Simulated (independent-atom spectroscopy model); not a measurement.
## Ion backscattering of CaCe₃V₄O₁₆

Material: CaCe₃V₄O₁₆, density 4.368 g/cm³ (from a DFT-relaxed cell). Calculated for a thin film: kinematic factor at the mean atomic weight, Rutherford cross section in the laboratory frame with L'Ecuyer screening, area = atoms × cross section. Energy loss, isotope splitting and nuclear resonances are left out, resolution is ideal, and atoms about as light as the ion give no peak.

Input settings:

```yaml
task: "rbs"
elements: ["Ca", "Ce", "V", "O"]
counts: [1, 3, 4, 16]
density: 4.368   # g/cm^3
ion: "He"
ion_energy: 2.0   # MeV
scattering_angle: 120   # deg
```

Conditions: 2 MeV ⁴He ions, scattering angle 120°.

```
energy (keV)  assignment  relative intensity  kinematic factor  cross section (b/sr)
         927           O                 9.5            0.4635                 0.137
        1481          Ca                 4.0            0.7403                 0.909
        1579           V                21.0            0.7896                  1.21
        1836          Ce               100.0            0.9178                  7.66
```

Q: How do the shares of the listed intensity compare with the atomic fractions?

A: Ce: 74.4 % of the intensity, 12.5 % of the atoms; V: 15.6 % of the intensity, 16.7 % of the atoms; O: 7.1 % of the intensity, 66.7 % of the atoms; Ca: 2.9 % of the intensity, 4.2 % of the atoms. The Rutherford cross section grows roughly as Z².
